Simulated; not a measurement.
CoSi$_{2}$:
Space group Fm-3m (No. 225); a = b = c = 5.315 Å, α = β = γ = 90.00°

```csv
atom,site,symmetry,x,y,z
Co,4a,m-3m,0.0000,0.0000,0.0000
Si,8c,-43m,0.2500,0.2500,0.2500
```
(The calculation used a cell of 3 atoms; values per cell refer to that cell.)

This is the r²SCAN-relaxed structure.

All from the unnamed program at the r²SCAN level (PAW), unless another level is named. Estimate the electronic character.

metallic (no gap).

And the density of states at the Fermi level?

0.32 states/eV per atom (mean over ±0.08 eV).

Predict the formation energy from the elements (no fitted shifts).

-0.40 eV/atom.

The r²SCAN relaxation kept the symmetry of its start. The workflow began spin-polarised and lost its moments. The references are the lowest solids computed at this level, not always the standard phases.

Potentials: the later of the program's two PAW sets.
